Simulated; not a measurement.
Input:

Input:
```yaml
crystal:
  lattice:
    - [0.0, 2.0419179197, 2.0419179197]
    - [2.0419179197, 0.0, 2.0419179197]
    - [2.0419179197, 2.0419179197, 0.0]
  atoms:
    - { symbol: Ag, position: [0.0, 0.0, 0.0] }
kpoints:
  mp_grid: { grid: [17, 17, 17] }
  band_path:
    path:
      - [[0.0, 0.0, 0.0], [0.5, 0.0, 0.5], [0.625, 0.25, 0.625]]  # Γ-X-U
      - [[0.375, 0.375, 0.75], [0.0, 0.0, 0.0], [0.5, 0.5, 0.5], [0.5, 0.25, 0.75], [0.5, 0.0, 0.5]]  # K-Γ-L-W-X
    npoints: 18
hamiltonian:
  xc: r2scan
  dispersion: d4
  pseudopotentials: { kind: paw }
scf:
  n_extra_bands: 8
  convergence: { dr2_threshold: 0.0000000001 }
  occupations: { method: gaussian, width: 0.1 }
checkpoint: { write: metal.run }
output:
  forces: true
  stress: true
  eigenvalues: true
  cutoff_correction: 700 eV
  dos:
    e_range: [-15.0, 12.0]
    de: 0.05
    nscf_kmesh: { grid: [26, 26, 26] }
    projected: { site_lists: { cell: [Ag] } }
```

Output (shortened):

```
Pseudopotential: Ag, paw, valence charge 19
Functional definition: r2SCAN
Crystal: 1 atoms, lattice volume = 17.027 Å³
Basis set: ecut = 500 eV, 411 PW (Γ), exchange–correlation on 96×96×96 points (64 copies of the dense FFT grid, shifted against one another)
Bands: 18, of which v1, the nominal top of the filled ones, is band 10 counted from 1 (9 counted from 0)
Symmetry: 48 space group operations
Space group: Fm-3m (ITA 225), of the structure as read, at distance tolerance 2.6e-5 Å
k-points: 165 of 4913
SCF iter   1: F=—  HF=-7604.140093 eV  |F-HF|=—  |Δ(HF+E_count)|=         —  Δρ=1.09e-2  dr2=1.84e-2  dr2_τ=5.83e-4  ethr=1.77e-3  ⟨swp⟩=4.6  Hψ=14250  notcnv=0  defer=102
preconditioner: auto → none
SCF iter   2: F=—  HF=-7604.136894 eV  |F-HF|=—  |Δ(HF+E_count)|=   3.20e-3  Δρ=5.47e-3  dr2=3.51e-3  dr2_τ=4.43e-4  ethr=9.66e-5  ⟨swp⟩=1.0  Hψ=4290  notcnv=0  defer=236
SCF iter   3: F=—  HF=-7604.137097 eV  |F-HF|=—  |Δ(HF+E_count)|=   2.03e-4  Δρ=1.44e-3  dr2=3.69e-4  dr2_τ=1.08e-5  ethr=1.85e-5  ⟨swp⟩=1.0  Hψ=2442  notcnv=0  defer=236
SCF iter   4: F=—  HF=-7604.137079 eV  |F-HF|=—  |Δ(HF+E_count)|=   1.77e-5  Δρ=3.22e-4  dr2=1.22e-5  dr2_τ=9.76e-7  ethr=1.94e-6  ⟨swp⟩=2.0  Hψ=3181  notcnv=0  defer=236
SCF iter   5: F=—  HF=-7604.137081 eV  |F-HF|=—  |Δ(HF+E_count)|=   1.73e-6  Δρ=6.97e-5  dr2=6.14e-7  dr2_τ=2.38e-8  ethr=6.40e-8  ⟨swp⟩=2.5  Hψ=3994  notcnv=0  defer=236
SCF iter   6: F=—  HF=-7604.137069 eV  |F-HF|=—  |Δ(HF+E_count)|=   1.13e-5  Δρ=7.42e-6  dr2=6.05e-9  dr2_τ=3.03e-10  ethr=3.23e-9  ⟨swp⟩=2.6  Hψ=3890  notcnv=0  defer=236
SCF iter   7: F=-7604.137069 eV  HF=-7604.137069 eV  |F-HF|=1.02e-10  |Δ(HF+E_count)|=   7.09e-9  Δρ=5.98e-7  dr2=3.32e-11  dr2_τ=6.68e-12  ethr=1.00e-12  ⟨swp⟩=6.9  Hψ=14387  notcnv=0
SCF 1 converged in 7 iterations: F = -7604.137069 eV  dr2 = 3.32e-11
NSCF: frozen V_eff on 110 k-points
NSCF: frozen V_eff on 511 k-points
SCF converged after 7 iterations
Free energy (F): -7604.137069 eV
Harris-Foulkes:  -7604.137069 eV  (|F-HF|=1.02e-10)
Internal energy: -7604.135119 eV  (E = F + TS)
E sigma→0 (E₀):  -7604.136094 eV
Entropy (-TS):   -0.001950 eV (-1.950 meV/atom)
Estimated correction to a cutoff of 700 eV: -0.001440 eV
Fermi energy:    17.493426 eV
--- Per-component energies (eV) ---
  E_band       = -253.873284
  E_kinetic    = 528.261391
  E_local      = -2195.966564  (includes V_loc(G=0)·N_el)
  E_nonlocal   = 81.182386
  E_hartree    = 1002.002394
  E_xc         = -178.586000
  E_vxc        = -263.106268  (∫ρ·V_xc dr)
  E_paw        = -3922.311144  (= ΣΔE_a)
  E_vpaw       = -427.185285  (= ΣTr[D̂ρ^β])
  E_aug_tail   = 0.000061  (compensation charges beyond the density's cutoff)
  E_vtau       = 18.936123  (kinetic-family band-sum trace: ∫τ·v_τ [+ j·A + Jᵃ·Aᵃ] dr)
  E_ewald      = -2918.011541
  E_disp       = -0.196791  (pairwise vdW)
  E_core_change = -0.509311  (= ΣΔE_core)
  E_smearing   = -0.001950  (= −TS)
  E_closure    = 0.000000  (closes the sum)
  Σ components = -7604.137069   (vs F -7604.137069, Δ=0.00e0)
  [band-id]    e_kinetic+e_local+e_nonlocal+2·e_hartree+e_vxc+e_vpaw+e_augmentation_tail+e_vtau = -253.873368   (vs E_band -253.873284, Δ=-8.35e-5)
--- Forces (eV/Å), atoms counted from 1 ---
  atom   1  Ag     0.00000000     0.00000000     0.00000000
  max |Σ_I F_I| component: 0.0 eV/Å
--- Stress (GPa, compression-positive) ---
        0.001396       0.000000       0.000000
        0.000000       0.001396       0.000000
        0.000000       0.000000       0.001396
  P = ⅓ Tr σ = 0.0014 GPa (0.014 kbar)
--- Band table (eV; the first three rows and the last of 165) ---
  k-point 0: bands = ["-77.3002", "-39.8253", "-39.8253", "-39.8253", "9.4277", "12.2256", "12.2256", "12.2256", "13.2697", "13.2697", "33.7691", "37.5483", "37.5483", "37.5483", "42.7176", "43.6277", "43.6277", "43.6277"]
  k-point 1: bands = ["-77.2996", "-39.8312", "-39.8262", "-39.8262", "9.5400", "12.2003", "12.2565", "12.2565", "13.2579", "13.2579", "33.7955", "36.6311", "37.6016", "37.6016", "42.7099", "43.4789", "43.4789", "44.0770"]
  k-point 2: bands = ["-77.2979", "-39.8478", "-39.8287", "-39.8287", "9.8611", "12.1464", "12.3350", "12.3350", "13.2368", "13.2368", "33.5015", "35.1377", "37.7326", "37.7326", "41.7076", "42.9829", "42.9829", "46.1395"]
  k-point 164: bands = ["-77.2763", "-39.9449", "-39.9346", "-39.8905", "11.3452", "11.8248", "12.0980", "13.2966", "14.2804", "22.6808", "24.0352", "25.0179", "26.1769", "40.1995", "40.7435", "43.0817", "46.6469", "51.0322"]
```

Cost: around 20 core-seconds (rough) on shared cores.

Symmetry was held in the r²SCAN+D4 relaxation. No spin polarisation was allowed. The pairwise dispersion correction was not fitted to metals. Spin–orbit coupling is left out wherever it is not named.

Potentials: the later of the program's two PAW sets.

The program is a plane-wave DFT code.
